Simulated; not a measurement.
Input and command of a plane-wave DFT calculation:

```yaml
crystal:
  lattice:
    - [3.2679622353, 0.0, 0.0]
    - [-1.6339811177, 2.8301383144, 0.0]
    - [0.0, 0.0, 14.6060813496]
  atoms:
    - { symbol: W, position: [0.6666666667, 0.3333333333, 0.2467574001] }
    - { symbol: W, position: [0.3333333333, 0.6666666667, 0.7467561671] }
    - { symbol: Se, position: [0.3333333333, 0.6666666667, 0.366642776] }
    - { symbol: Se, position: [0.6666666667, 0.3333333333, 0.8666433966] }
    - { symbol: Se, position: [0.3333333333, 0.6666666667, 0.1268701705] }
    - { symbol: Se, position: [0.6666666667, 0.3333333333, 0.6268707911] }
    - { symbol: Li, position: [0.0, 0.0, -0.0032432164] }
    - { symbol: Li, position: [0.0, 0.0, 0.4967567836] }
basis:
  ecutwfc: 420
kpoints:
  mp_grid: { grid: [12, 12, 2] }
hamiltonian:
  xc: pbe
  dispersion: d3bj
scf:
  occupations: { method: gaussian, width: 0.1 }
output:
  forces: true
  stress: true
  eigenvalues: true
  write_density: true
  write_potential: true
  elf: true
  volumetric_format: npy
relax:
  adjacent_minimum: "off"
  f_tol: 0.025
  max_steps: 70
  cell: { stress_tol: 0.12 }
```

```bash
dft run input.yaml --threads 2 --pin off --max-ram 5120MiB --backend cpu --events-out ev --progress --plain --runs-dir out
```

Processor: Arm Neoverse V1, 2 threads, on a host shared with other jobs.

How long does it run, and how much memory does it take?

About 40 s on 2 threads of Arm Neoverse V1, with other jobs on the host, peak memory 0.59 GiB. It solves 59 bands at 38 k points (the mesh reduced by the symmetry that the task leaves, which can be less than the crystal's) with about 2677 plane waves (on the last cell), in 28 SCF iterations over 4 ionic steps.
